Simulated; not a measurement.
Input file for the unnamed code:

Unnamed-code input:
```yaml
crystal:
  lattice:
    - [3.0178039896, 1.4899561024, 0.0]
    - [-3.0178039896, 1.4899561024, 0.0]
    - [-2.0082069268, 0.0, 4.7906125848]
  atoms:
    - { symbol: Pr, position: [0.6831540558, 0.3168459442, 0.7481428289] }
    - { symbol: Pr, position: [0.3168459442, 0.6831540558, 0.2518571711] }
kpoints:
  mp_grid: { grid: [15, 15, 9] }
basis: { xc_grid: 2 }
hamiltonian:
  xc: pbesol
  pseudopotentials: { kind: paw }
magnetization: { spin_polarized: true }
scf:
  occupations: { method: gaussian, width: 0.1 }
relax:
  f_tol: 0.01
  max_steps: 60
  cell: { stress_tol: 0.008 }
output: { eigenvalues: true, populations: true }
```

Output (shortened):

```
WARN where an SCF of this run starts from atoms to list the orders of its open shells, Pr (sites 0, 1, from 0) starts with 2.02 μB on its 4f shell, in the …
Relaxation: its limit of steps is 60 (relax.max_steps)
Pr: projections on atomic orbitals take those of the free atom [Kr 4d10] 4f3 5s2 5p6 5d0 6s2, of charge +0.00 (hamiltonian.pseudopotentials.projection_atoms) …
Pseudopotentials: kind: paw
Pseudopotential: Pr, paw, valence charge 13
Functional definition: PBEsol
Crystal: 2 atoms, lattice volume = 43.081 Å³
Basis set: ecut = 420 eV, 841 PW (Γ), exchange–correlation on 48×48×72 points (8 copies of the dense FFT grid, shifted against one another)
Bands: 30, of which v1, the nominal top of the filled ones, is band 13 counted from 1 (12 counted from 0)
Symmetry: 4 space group operations
Space group: C2/m (ITA 12), of the structure as read, at distance tolerance 3.5e-5 Å
k-points: 544 of 2025
PAW frozen core: Pr, regenerated for the run's functional, and the local potential with it
Initial density: superposition of atomic densities (chi_scale 0.1, normalization cell)
Starting moments: on 2 of 2 sites
Initial wavefunctions: pseudopotential atomic-orbital guess
Eigensolver: davidson
Functional: x = pbesol(κ = 0.804, μ = 0.12345679012345678), c = pbesol(β = 0.046)
Mixer restart at iter 1: flushing history
all-band conjugate gradients solve this SCF's bands
spin=Collinear: Kerker preconditioning applied to the charge; magnetization (m = ρ↑ − ρ↓) channel mixes plain (no charge-response kernel on spin).
SCF 1 converged in 11 iterations: F = -13683.123314 eV  dr2 = 6.79e-9
relax step   1: F+E_penalty+E_count = -13683.12331391 eV  Δ(F+E_penalty+E_count) = +0.000e0 eV  max|allowed force component| = 1.961e-3 eV/Å  Δτ_max = 0.0000 Å  P = +0.075 GPa  Ω = 43.081 Å³  (11 SCF iters, dr2 threshold 1.00e-7 eV, accepted)
density extrapolation: transplant  |δρ|_rms = 1.030e-1 e/Å³  SAD shift = 1.908e-3 e/Å³
Crystal: 2 atoms, lattice volume = 43.154 Å³
Initial density: handed on by an earlier stage of this run
Starting moments: on 2 of 2 sites; this step starts from the density that it was given
Initial wavefunctions: those handed on with the density
spin=Collinear: Kerker preconditioning applied to the charge; magnetization (m = ρ↑ − ρ↓) channel mixes plain (no charge-response kernel on spin).
SCF 2 converged in 7 iterations: F = -13683.123324 eV  dr2 = 3.27e-8
relax step   2: F+E_penalty+E_count = -13683.12332411 eV  Δ(F+E_penalty+E_count) = -1.020e-5 eV  max|allowed force component| = 4.406e-3 eV/Å  Δτ_max = 0.0020 Å  P = -0.025 GPa  Ω = 43.154 Å³  energy of the carried Pulay correction = -3.235e-5 eV  (7 SCF …
density extrapolation: transplant  |δρ|_rms = 1.033e-1 e/Å³  SAD shift = 1.137e-3 e/Å³
Crystal: 2 atoms, lattice volume = 43.125 Å³
spin=Collinear: Kerker preconditioning applied to the charge; magnetization (m = ρ↑ − ρ↓) channel mixes plain (no charge-response kernel on spin).
SCF 3 converged in 8 iterations: F = -13683.123350 eV  dr2 = 2.64e-10
relax step   3: F+E_penalty+E_count = -13683.12335035 eV  Δ(F+E_penalty+E_count) = -2.624e-5 eV  max|allowed force component| = 1.986e-3 eV/Å  Δτ_max = 0.0015 Å  P = +0.008 GPa  Ω = 43.125 Å³  energy of the carried Pulay correction = -1.828e-5 eV  (8 SCF …
density extrapolation: transplant  |δρ|_rms = 1.031e-1 e/Å³  SAD shift = 2.891e-4 e/Å³
Crystal: 2 atoms, lattice volume = 43.133 Å³
spin=Collinear: Kerker preconditioning applied to the charge; magnetization (m = ρ↑ − ρ↓) channel mixes plain (no charge-response kernel on spin).
SCF 4 converged in 8 iterations: F = -13683.123349 eV  dr2 = 6.42e-13
relax step   4: F+E_penalty+E_count = -13683.12334889 eV  Δ(F+E_penalty+E_count) = +1.460e-6 eV  max|allowed force component| = 1.445e-3 eV/Å  Δτ_max = 0.0004 Å  P = +0.003 GPa  Ω = 43.133 Å³  energy of the carried Pulay correction = -2.154e-5 eV  (8 SCF …
Crystal: 2 atoms, lattice volume = 43.133 Å³
Initial wavefunctions: pseudopotential atomic-orbital guess (no wavefunctions were taken with the density)
spin=Collinear: Kerker preconditioning applied to the charge; magnetization (m = ρ↑ − ρ↓) channel mixes plain (no charge-response kernel on spin).
SCF 5 converged in 8 iterations: F = -13683.123371 eV  dr2 = 5.05e-14
relax step   5: F+E_penalty+E_count = -13683.12337101 eV  Δ(F+E_penalty+E_count) = -2.212e-5 eV  max|allowed force component| = 1.419e-3 eV/Å  Δτ_max = 0.0000 Å  P = +0.003 GPa  Ω = 43.133 Å³  stress off target by 6.97e-3 GPa  SCF on the basis re-selected at …
the relaxation's final electronic state is not compared with the one that a single-point calculation of its input finds at the relaxed geometry …
SCF converged after 8 iterations
Stability not checked: this state was not tested for a lower state beside it, because too few of the mixer's solves of this state at the end of the SCF gave a …
Magnetization: 3.4640 μB (14.7320 up, 11.2680 down)
Absolute magnetization: 3.4657 μB (∫|ρ↑−ρ↓|, with the PAW one-centre terms)
Spin contamination: 0.0254 ħ² per cell (⟨S²⟩ above its minimum at these occupations)
Per-site moments (μB) at R_I (Å): [(1.5406823118214623, 1.1024298182960466), (1.5406823118214625, 1.1024298182960466)]
Free energy (F): -13683.123371 eV
Harris-Foulkes:  -13683.123371 eV  (|F-HF|=3.64e-12)
Internal energy: -13683.075621 eV  (E = F + TS)
E sigma→0 (E₀):  -13683.099496 eV
Entropy (-TS):   -0.047750 eV (-23.875 meV/atom)
Fermi energy:    19.582557 eV
--- Per-component energies (eV) ---
  E_band       = 150.319977
  E_kinetic    = 715.838204
  E_local      = -741.776251  (includes V_loc(G=0)·N_el)
  E_nonlocal   = 117.830507
  E_hartree    = 282.309098
  E_xc         = -454.949652
  E_vxc        = -504.277895  (∫ρ·V_xc dr)
  E_paw        = -11100.254927  (= ΣΔE_a)
  E_vpaw       = -1.912792  (= ΣTr[D̂ρ^β])
  E_aug_tail   =  0.000000  (compensation charges beyond the density's cutoff)
  E_ewald      = -2502.663573
  E_core_change = 0.590972  (= ΣΔE_core)
  E_smearing   = -0.047750  (= −TS)
  E_closure    = 0.000000  (closes the sum)
  Σ components = -13683.123371   (vs F -13683.123371, Δ=0.00e0)
--- Forces (eV/Å), atoms counted from 1 ---
  atom   1  Pr    -0.00020206     0.00000000     0.00141943
  atom   2  Pr     0.00020206     0.00000000    -0.00141943
  max |Σ_I F_I| component: 0.00e0 eV/Å
--- Stress (GPa, compression-positive) ---
       -0.001365       0.000000       0.004833
        0.000000       0.006972       0.000000
        0.004833       0.000000       0.003318
  P = ⅓ Tr σ = 0.0030 GPa (0.030 kbar)
  The stress holds the Pulay correction. Without it, at fixed plane waves, as pw.x and ABINIT print it: P = -0.0682 GPa
  The stress includes an estimate of the error left by incomplete SCF convergence (largest component 0.0000 GPa).
--- Band table (eV; the first three rows and the last of 1088) ---
  k-point 0 ↑: bands = ["-17.0264", "-15.5510", "-1.2514", "2.7626", "2.8562", "3.3287", "3.8966", "4.6976", "16.9455", "17.2538", "18.7874", "18.9505", "19.1929", "19.2661", "19.4182", "19.6387", "19.6678", "19.8298", "20.0064", "20.1313", "20.2654", …
  k-point 1 ↑: bands = ["-16.9888", "-15.6047", "-1.1035", "2.6714", "2.9300", "3.2906", "3.9394", "4.5044", "17.0565", "17.2497", "18.7199", "18.9621", "19.1770", "19.2918", "19.4771", "19.6285", "19.7007", "19.8514", "20.0228", "20.0398", "20.2949", …
  k-point 2 ↑: bands = ["-16.8788", "-15.7550", "-0.6765", "2.5350", "2.9746", "3.2113", "4.0187", "4.0304", "17.1666", "17.3399", "18.6590", "18.9898", "19.1497", "19.3058", "19.6281", "19.6501", "19.7644", "19.9241", "19.9268", "20.0682", "20.3019", …
  k-point 543 ↓: bands = ["-15.6016", "-15.0215", "0.1758", "1.0898", "2.2551", "3.2636", "4.0858", "4.6003", "17.1648", "17.6483", "19.4622", "19.6612", "20.5550", "20.7077", "20.7484", "20.7879", "20.8983", "20.9449", "21.0119", "21.0989", "21.1167", …
  band table: 30 of 30 bands, residual norms ≤ 1.0e-3 eV
--- Relaxed structure (4 steps of the walk, 4 accepted, 1 SCFs on fresh bases) ---
  F+E_penalty+E_count = -13683.12337101 eV   max|allowed force component| = 1.419e-3 eV/Å   (the final SCF, on the basis selected at the relaxed cell)
to start a new deck from the relaxed geometry:
  cell:  # Å, volume = 43.1329 Å³
    - [3.018675332947226, 1.490653674313092, 0.004275835170431545]
    - [-3.018675332947226, 1.490653674313092, -0.004275835170431545]
    - [-2.0019990908712777, 0.0, 4.789923480443605]
  atoms:
    - { symbol: Pr, position: [0.6830119005354165, 0.31698809946458356, 0.7480721601306406] }
    - { symbol: Pr, position: [0.31698809946458356, 0.6830119005354165, 0.2519278398693594] }
--- Löwdin populations: 2 sites ---
  site symbol       q [e]    m [muB]
     0     Pr     12.9750     1.7252
     1     Pr     12.9750     1.7252
  spilling = 0.001926 (of n_electrons = 26.000000)
```

Cost: around 13 core-minutes (rough) on shared cores.

The first step of the workflow began from a Materials Project structure, measured or hypothetical; the Crystallography Open Database copy checked does not list it. It is not the phase usual at ambient conditions (space group No. 194). The PBEsol relaxation kept the symmetry of its start; its stability against distortions is not shown here. The run shown starts spin-polarised (the starting site moments are left out of the input above) and ends ferromagnetic; the last run of the workflow is ferromagnetic, chosen from 2 collinear starts compared on coarse meshes (ties went to the first, and starts can fall back to one state), not a proven ground state. The 4f shell is in the valence, and the state reached may lie above the lowest one. The program gave a warning on the electronic state, which may not be the lowest. No Hubbard U is applied, so PBEsol lets the 4f electrons take part in the bonding, while in praseodymium at ambient pressure they are localised: the relaxed volume is far too small for the real metal. Scalar-relativistic: spin–orbit coupling is off unless named, which matters more the heavier the elements.

Potentials: the later of the program's two PAW sets.

The unnamed code is a plane-wave DFT program.
